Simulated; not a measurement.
Mn3SiN:
```yaml
crystal:
  lattice:
    - [3.67771, 0.00000, 0.00000]
    - [0.00000, 3.67771, 0.00000]
    - [0.00000, 0.00000, 3.67771]
  atoms:
    - { symbol: Si, position: [0.00000, 0.00000, 0.00000] }
    - { symbol: N, position: [0.50000, 0.50000, 0.50000] }
    - { symbol: Mn, position: [0.50000, 0.50000, 0.00000] }
    - { symbol: Mn, position: [0.50000, 0.00000, 0.50000] }
    - { symbol: Mn, position: [0.00000, 0.50000, 0.50000] }
```
The run is spin-polarised; directions of the spins, atom by atom: 0 0 ↑ ↑ ↑.

Relaxed with PBEsol. Special points in fractions of this cell's reciprocal vectors: Γ (0.000, 0.000, 0.000); X (0.000, 0.500, 0.000); M (0.500, 0.500, 0.000); R (0.500, 0.500, 0.500).

Question: List the band energies nearest the Fermi level at these points for plane-wave PAW PBEsol.

Answer: In eV from the Fermi level; about four levels below and three above (degenerate sets whole), none deeper than 8.9 eV; points with the same levels are listed once.

```
k                                  below                     above
---  -----------------------------------  ------------------------
Γ ↑        -1.10 -1.10 -1.10 -0.58 -0.58            0.40 0.40 0.40
X ↑              -1.00 -1.00 -0.68 -0.09            0.50 0.50 0.84
M ↑              -0.77 -0.53 -0.51 -0.44            1.17 1.17 1.26
R ↑        -1.84 -1.84 -1.84 -0.62 -0.62            0.71 0.71 0.71
Γ ↓        -0.16 -0.16 -0.16 -0.08 -0.08            0.35 0.35 0.35
X ↓              -0.75 -0.33 -0.33 -0.19            0.40 0.91 0.91
M ↓        -1.41 -1.41 -0.87 -0.30 -0.01            0.40 0.67 1.60
R ↓  -2.06 -2.06 -2.06 -1.38 -1.38 -1.38  0.45 0.45 1.25 1.25 1.25
```

Space group Pm-3m (anti-perovskite). The start of the workflow was typed in or built on a structure type; neither database checked (COD, Materials Project) lists it. Whether it is the stable phase at ambient conditions was not checked. The PBEsol relaxation kept the symmetry of its start; whether a distortion lowers the energy is not shown. The final state is ferromagnetic, chosen from 4 collinear starts compared on coarse meshes (ties went to the first, and starts can fall back to one state), not a proven ground state. The volume moved by -19 % from the start of the relaxation. No Hubbard U is applied.

Potentials: the earlier of the program's two PAW sets. The files were generated under PBE; for other functionals the program regenerates the frozen cores, and for LDA and PBEsol the local potential too.
